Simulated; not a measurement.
SnTe:
```yaml
crystal:
  lattice:
    - [2.24504, 1.29617, 3.77392]
    - [-2.24504, 1.29617, 3.77392]
    - [0.00000, -2.59235, 3.77392]
  atoms:
    - { symbol: Sn, position: [0.23861, 0.23861, 0.23861] }
    - { symbol: Te, position: [0.76139, 0.76139, 0.76139] }
```

x, y and z are the axes in which the lattice vectors are written.

Q: Give the proper piezoelectric stress tensor with relaxed ions from plane-wave PAW r²SCAN.

A: In C/m², rows x, y, z, Voigt columns; mesh uncertainty up to 0.04.
```
 0.00   0.00   0.00   0.00  -4.48   0.20
 0.20  -0.20   0.00  -4.48   0.00   0.00
-0.67  -0.67  -3.38   0.00   0.00   0.00
```

The elastic tensor of the same run (GPa):

```
 73.7   16.5   20.3  -15.2    0.0    0.0
 16.5   73.7   20.3   15.2    0.0    0.0
 20.3   20.3   34.0    0.0    0.0    0.0
-15.2   15.2    0.0   24.5    0.0    0.0
  0.0    0.0    0.0    0.0   24.5  -15.2
  0.0    0.0    0.0    0.0  -15.2   28.6
```

Q: Convert to strain constants d = e·S.

A: In pC/N:
```
   0.0     0.0     0.0     0.0  -266.8  -135.5
 -67.7    67.7     0.0  -266.8     0.0     0.0
  20.4    20.4  -123.7     0.0     0.0     0.0
```

Space group R3m. The cell is a constructed one: a structure type filled with these elements; neither database checked (COD, Materials Project) lists it. It is not the phase usual at ambient conditions (space group No. 225). Symmetry was held in the r²SCAN relaxation; of distortions, only those at the zone centre were tested. Spin–orbit coupling is left out wherever it is not named.

Potentials: the later of the program's two PAW sets.
